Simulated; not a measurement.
## SnGe₂ and its competing phases

Theory: DFT PBE, scalar-relativistic, plane waves, PAW. Settings: cutoff 420 eV, Γ-centred meshes spaced at most about 0.3 Å⁻¹, and about 0.25 Å⁻¹ or finer for metals (2π included), Gaussian smearing. No spin polarisation.

Formation energies are uncorrected and refer to the elements' standard structures at the same level. The references include grey tin.

These are static total energies at zero pressure.

The competitors are the elements and 4 reference phases of this chemical system (from databases or known types: Sn2Ge, Sn3Ge, SnGe, SnGe2), relaxed at the same level; other known phases may be missing.

The candidate was reached from: Cu2Se type (F-43m).

```cif
data_structure
_symmetry_space_group_name_H-M 'F-43m'
_symmetry_Int_Tables_number 216
_cell_length_a 6.7268
_cell_length_b 6.7268
_cell_length_c 6.7268
_cell_angle_alpha 90.000
_cell_angle_beta 90.000
_cell_angle_gamma 90.000
_cell_volume 304.39
loop_
_atom_site_label
_atom_site_type_symbol
_atom_site_symmetry_multiplicity
_atom_site_Wyckoff_symbol
_atom_site_fract_x
_atom_site_fract_y
_atom_site_fract_z
_atom_site_occupancy
Sn1 Sn 4 a 0.00000 0.00000 0.00000 1
Ge1 Ge 4 d 0.25000 0.25000 0.75000 1
Ge2 Ge 4 b 0.50000 0.00000 0.00000 1
```

Q: Where does it stand against these competitors?

A: Not stable. Its formation energy is 0.282 eV/atom. The lowest competing mixture at this composition is this:

```tsv
phase	space group	source	share of atoms	ΔE_f (eV/atom)
Sn	-	element	0.3333	0.000
Ge	-	element	0.6667	-0.0032
```

The lowest database cell of Ge (-0.0032) lies slightly below the reference, hence the non-zero entry.

The mixture lies at -0.002 eV/atom, and the candidate lies 0.28 eV/atom above it. The candidate matches no cell in the subsets of the Crystallography Open Database and the Materials Project at hand. The margin is far too high for a likely synthesis.
